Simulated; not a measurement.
Q: RuSe2 in space group Pa-3 (No. 205; Ru on 4a, Se on 8c) is relaxed with r²SCAN in a plane-wave PAW code. What lattice parameters of the conventional cell result?

A: a = 5.971 Å.

Q: Give the free coordinates with the occupied sites.

A: In one choice of origin and axes:

```
atom  site  symmetry       x       y       z
----  ----  --------  ------  ------  ------
Ru      4a      .-3.  0.0000  0.0000  0.0000
Se      8c       .3.  0.3803  0.3803  0.3803
```

Q: Is it a metal or does it have a gap at this level?

A: A gap of 0.50 eV, indirect.

The first step of the workflow began from a Materials Project structure, measured or hypothetical; the Crystallography Open Database files this formula in space group No. 205, but the cells were not matched. Whether it is the stable phase at ambient conditions was not checked. The cell was relaxed with r²SCAN under the symmetry of its start; whether a distortion lowers the energy is not shown. The run is not spin-polarised. Scalar-relativistic: spin–orbit coupling is off unless named, which matters more the heavier the elements.

Potentials: the later of the program's two PAW sets.
